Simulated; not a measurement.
A starting guess for Bi₂S₃:

```xyz
5
Lattice="4.5155 0.0000 0.0000 -2.2577 3.9105 0.0000 0.0000 0.0000 7.0358" Properties=species:S:1:pos:R:3 pbc="T T T"
Bi     0.0000     2.6070     1.7357
Bi     2.2577     1.3035     5.3001
S      0.0000     0.0000     0.0000
S      0.0000     2.6070     4.5522
S      2.2577     1.3035     2.4836
```

Problem. What pressure and largest force component does PBE in a plane-wave PAW code find here?

Solution. 3.7 GPa and 0.71 eV/Å.

Problem. Cell and atoms are relaxed under the start's symmetry. What changes?

Solution. The volume grows by 19.3 % and the energy changes by -140 meV/atom; space group P-3m1. Structure at the end of this first relaxation, on a coarse k-mesh:
```xyz
5
Lattice="4.0546 0.0000 0.0000 -2.0273 3.5114 0.0000 0.0000 0.0000 10.4070" Properties=species:S:1:pos:R:3 pbc="T T T"
Bi     0.0000     2.3409     1.8779
Bi     2.0273     1.1705     8.5291
S      0.0000     0.0000     0.0000
S      0.0000     2.3409     7.0907
S      2.0273     1.1705     3.3163
```

The cell is a constructed one: a structure type filled with these elements; neither database checked (COD, Materials Project) lists it. COD files the formula under space group No. 62. Whether it is the stable phase at ambient conditions was not checked. The relaxed cell consists of S–Bi–S–Bi–S layers with a wide gap between them. Plain PBE lacks the dispersion forces that bind such layers, so the gap, the c axis and the volume growth are probably too large. Symmetry was held in the PBE relaxation; whether a distortion lowers the energy is not shown. Scalar-relativistic: spin–orbit coupling is off unless named, which matters more the heavier the elements.

Potentials: the earlier of the program's two PAW sets.
